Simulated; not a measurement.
In DFT-LDA with PAW potentials, PdCl$_{2}$ in the orthorhombic phase (Pnnm; Pd on 2b, Cl on 4g) relaxes to a = 3.546 Å, b = 10.508 Å, c = 3.347 Å. Pd has 4 nearest neighbours from 2.28 Å (square planar); Cl has 2 nearest neighbours from 2.28 Å (bent). Against the elements it lies at -0.43 eV/atom, with no fitted shifts.

The Kohn–Sham gap is 0.53 eV (indirect). The screened hybrid HSE06 puts the gap at 2.24 eV. Gap from LDA with spin–orbit coupling: 0.53 eV. The electron mass is 0.37, 0.76, 4.0 mₑ (principal values). The hole mass is 1.3, 1.9, 1.9 mₑ (principal values).

An equation-of-state fit gives a bulk modulus of 18.4 GPa. Born charges are Pd +1.25, Cl -0.63 e. Bader charges are Pd +0.55, Cl -0.28 e.

The first step of the workflow began from a Materials Project structure, measured or hypothetical; the Crystallography Open Database files this formula in space group No. 58, but the cells were not matched. Its standing as an ambient phase is unchecked. The cell was relaxed with LDA under the symmetry of its start; its stability against distortions is not shown here. No spin polarisation was allowed. A crystal of weakly bound chains computed without a dispersion correction: the cell and the soft elastic constants depend strongly on that. The references are the lowest solids computed at this level, not always the standard phases (solids in place of the gases). Scalar-relativistic: spin–orbit coupling is off unless named, which matters more the heavier the elements.

Potentials: the later of the program's two PAW sets.
